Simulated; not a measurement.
Property card for two-dimensional AlMgScO$_{4}$

AlMgScO4:
```yaml
crystal:
  lattice:
    - [3.21307, 0.00000, 0.00000]
    - [-1.60653, 2.78260, 0.00000]
    - [0.00000, 0.00000, 39.00000]
  atoms:
    - { symbol: O, position: [0.00000, 0.00000, 0.58152] }
    - { symbol: Al, position: [0.33333, 0.66667, 0.43153] }
    - { symbol: O, position: [0.33333, 0.66667, 0.47488] }
    - { symbol: Mg, position: [0.66667, 0.33333, 0.58075] }
    - { symbol: O, position: [0.66667, 0.33333, 0.52658] }
    - { symbol: Sc, position: [0.00000, 0.00000, 0.50932] }
    - { symbol: O, position: [0.00000, 0.00000, 0.41848] }
```
The layer is periodic in x and y and isolated along z.

Method: r²SCAN+D4 (plane waves, PAW). Lattice and atoms are relaxed at this level; other levels are named.

Structure:

In-plane lattice: a = 3.213 Å
Distance between the outermost nuclei: 6.36 Å

Electronic structure:

- Band gap = 0.54 eV (indirect)
- Valence-band maximum = on the M–K line, 31 % of the way from M
- Conduction-band minimum = at Γ
- Ionisation potential (Kohn–Sham) = 6.26 from the upper, 3.16 eV from the lower vacuum level
- Electron affinity (Kohn–Sham) = 5.72 from the upper, 2.61 eV from the lower vacuum level
- Electron effective mass, in the valley at Γ = 0.47 mₑ
- Hole effective mass, in the valley on the M–K line, 31 % of the way from M = 14 along x, 7.6 along y (mₑ)
- Step of the vacuum level across the layer = 3.10 eV
- HSE06 gap on the r²SCAN+D4 cell = 1.10 eV

Charges:

- Bader charges: O -1.73 to -1.36, Al +2.54, Mg +1.73, Sc +2.08 e

Space group P3m1 (InGaZnO4 single slab-type). The layer was typed in or built on a layer type; whether it exists free-standing was not checked. Symmetry was held in the r²SCAN+D4 relaxation; its stability against distortions is not shown here. No spin polarisation was allowed.

Potentials: the later of the program's two PAW sets.
